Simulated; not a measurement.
The start is a relaxed MgB2 cell with one B and one Mg atom exchanged in a cell of 6 atoms. A full variable-cell relaxation at zero pressure is run with PBE (plane waves to 420 eV, PAW, scalar-relativistic). The first steps use a coarse 9×9×7 k-mesh.

The start:
```
CELL_PARAMETERS angstrom
      6.14865     0.00000     0.00000
     -1.53716     2.66245     0.00000
      0.00000     0.00000     3.52753
ATOMIC_POSITIONS crystal
  B  0.00000 0.00000 0.00000
  Mg 0.50000 0.00000 0.00000
  B  0.33333 0.33333 0.50000
  Mg 0.83333 0.33333 0.50000
  B  0.16667 0.66667 0.50000
  B  0.66667 0.66667 0.50000
```

Initial pressure: +33 GPa (positive: the cell is compressed)
Largest initial force: about 8.0 eV/Å, on B5, B6 (atoms numbered as listed)
Energy released: 1.20 eV/atom
Relative to the parent: It does not go back: it is caught in Pmm2 (No. 25), 0.69 eV/atom above the parent
Shortest distances (start → end): The closest pairs of elements (up to four, under 3.6 Å), start → end: B–B 1.77 → 1.78 Å; B–Mg 1.77 → 2.24 Å; Mg–Mg 2.50 → 3.03 Å
Band gap at the end: no gap (metallic)
Optimiser moves: 25

It ends as:

```cif
data_B4Mg2
_chemical_formula_sum 'B4 Mg2'
_space_group_name_H-M_alt 'Pmm2'
_space_group_IT_number 25
_space_group_name_Hall 'P 2 -2'
_cell_length_a 3.02520
_cell_length_b 3.06938
_cell_length_c 6.84522
_cell_angle_alpha 90.000
_cell_angle_beta 90.000
_cell_angle_gamma 90.000
loop_
_atom_site_label
_atom_site_type_symbol
_atom_site_symmetry_multiplicity
_atom_site_Wyckoff_symbol
_atom_site_fract_x
_atom_site_fract_y
_atom_site_fract_z
_atom_site_occupancy
B1 B 1 a 0.00000 0.00000 0.85112 1
Mg1 Mg 1 c 0.50000 0.00000 0.54009 1
B2 B 1 b 0.00000 0.50000 0.69434 1
Mg2 Mg 1 d 0.50000 0.50000 0.15802 1
B3 B 1 d 0.50000 0.50000 0.83027 1
B4 B 1 b 0.00000 0.50000 0.42616 1
```

Final values are on a 15×15×7 k-mesh of the relaxed cell. No spin polarisation in the result.

The run could not lose the symmetry of its start.

The runs began from a structure in Materials Project; this end point is another cell, not compared with measured phases.
